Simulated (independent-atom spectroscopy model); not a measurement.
# ZnGeO₃: electron backscattering and penetration

Material: ZnGeO₃, density 5.968 g/cm³ (from a DFT-relaxed cell). Monte Carlo simulation with 6000 electron tracks, free-atom Dirac elastic cross sections and the Joy-Luo stopping power; no straggling, secondaries or channelling.

Beam tilt 70° from the normal.

| beam (keV) | backscatter coefficient | mean exit energy / beam energy | depth holding 99 % of tracks (nm) | median deposition depth (nm) | radius holding 90 % of exits (nm) |
| --- | --- | --- | --- | --- | --- |
| 7 | 0.54 | 0.78 | 230 | 54 | 150 |
| 10 | 0.56 | 0.79 | 410 | 98 | 270 |
| 15 | 0.56 | 0.80 | 800 | 200 | 530 |

Run: 0.67 s of CPU time on 1 thread of Intel(R) Xeon(R) Processor @ 2.60GHz (shared host), peak memory 0.87 GiB.
